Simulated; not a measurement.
SiO$_{2}$ in space group P4_32_12 (No. 96; Si on 4a, O on 8b) under volume change, PBEsol in a plane-wave PAW code, shape and atoms relaxed at each volume.

```tsv
V (Å³/atom)	E − E(relaxed) (meV/atom)	P (GPa)	gap on the k-mesh (eV)
13.460	…	…	…
13.904	2.4	0.89	5.63
14.348	…	…	…
14.792	0.0	0.00	5.57
15.235	0.5	-0.38	5.54
15.679	2.0	-0.67	5.52
16.123	4.4	-0.99	5.49
```

Problem. Fill in the missing entries.

Solution. 
- 13.460, E − E(relaxed) (meV/atom): 5.6
- 13.460, P (GPa): 1.44
- 13.460, gap on the k-mesh (eV): 5.67
- 14.348, E − E(relaxed) (meV/atom): 0.6
- 14.348, P (GPa): 0.42
- 14.348, gap on the k-mesh (eV): 5.60

Problem. What does a third-order Birch–Murnaghan fit give for V₀, B₀ and B′?

Solution. V₀ = 14.79 Å³/atom, B₀ = 13.1 GPa, B′ = 3.2.

Problem. How does the gap respond to pressure near equilibrium?

Solution. dE_g/d ln V ≈ -1.0 eV, so dE_g/dP = −(dE_g/d ln V)/B₀ ≈ 73 meV/GPa (for the gap sampled on this mesh).

The workflow started from a Materials Project entry (that database holds measured and hypothetical structures alike); the Crystallography Open Database files this formula in space group No. 96, but the cells were not matched. The structure is α-cristobalite: No. 96 is the mirror image of No. 92, with the same energy and gap. At ambient conditions it is metastable, and α-quartz (No. 152 or 154, again mirror images) is the stable phase. The PBEsol relaxation kept the symmetry of its start; whether a distortion lowers the energy is not shown.

Potentials: the later of the program's two PAW sets.
